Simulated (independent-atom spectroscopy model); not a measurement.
# Angle-resolved photoemission from 2.4 nm In₂O₃ on Al₂O₃

Calculated: angle-resolved photoelectron peak ratio of a uniform film on a substrate, with effective attenuation lengths from TPP-2M inelastic mean free paths (nominal band gaps) corrected for elastic scattering by the single-scattering albedo, Dirac-Hartree-Slater cross sections, magic-angle geometry in the dipole approximation. Angles are from the surface normal. Film In₂O₃ (7.16 g/cm³) on Al₂O₃ (3.95 g/cm³), photon energy 1253.6 eV, peaks In 3d5/2 (film) and Al 2s (substrate).

Attenuation lengths: 1.23 nm for the film peak in the film, 1.63 nm for the substrate peak in the film and 2.39 nm in the substrate.

The ratio is R = R∞·[1 − exp(−d/(L_f cos θ))]/exp(−d/(L_s cos θ)), with L_f and L_s the first two lengths and R∞ = 6.521 the ratio of the bulk signals, which holds the third.

```
emission angle (°)  film/substrate ratio
                 0                  24.3
                10                  25.0
                20                  27.3
                30                  31.9
                40                  41.0
                45                  48.9
                50                  61.2
                55                  81.9
```
